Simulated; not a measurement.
GaFe3:
```yaml
crystal:
  lattice:
    - [3.59827, 0.00000, 0.00000]
    - [0.00000, 3.59827, 0.00000]
    - [0.00000, 0.00000, 3.59827]
  atoms:
    - { symbol: Fe, position: [0.00000, 0.50000, 0.50000], spin: 2.4 }
    - { symbol: Fe, position: [0.50000, 0.00000, 0.50000], spin: 2.4 }
    - { symbol: Fe, position: [0.50000, 0.50000, 0.00000], spin: 2.4 }
    - { symbol: Ga, position: [0.00000, 0.00000, 0.00000], spin: -0.2 }
```

Relaxed with PBEsol (plane waves, PAW). Indices refer to the conventional cell of Pm-3m, a = b = c = 3.598 Å, α = β = γ = 90.00°.

Q: Simulate the powder diffraction pattern (Ag Kα, λ = 0.560885 Å; lines above 1 %) up to 2θ = 30°.

A: Simulated powder pattern, Ag Kα, λ = 0.560885 Å (kinematic, ideal powder, no thermal factors, no anomalous dispersion; the 30 strongest lines at most, above 1 %, up to 2θ = 30°):

```tsv
2θ (°)	d (Å)	I/Imax (%)	hkl
15.52	2.077	100	(111)
17.94	1.799	49	(200)
25.47	1.272	31	(220)
29.96	1.085	34	(311)
```

The workflow started from an entry of the Crystallography Open Database (COD). Whether it is the stable phase at ambient conditions was not checked. Symmetry was held in the PBEsol relaxation; whether a distortion lowers the energy is not shown. Spin order of the final state: ferromagnetic, chosen from 4 collinear starts compared on coarse meshes (ties went to the first, and starts can fall back to one state), not a proven ground state. Point labels and valley counts follow the cell and symmetry of the run, lower than the named group.

Potentials: the later of the program's two PAW sets.
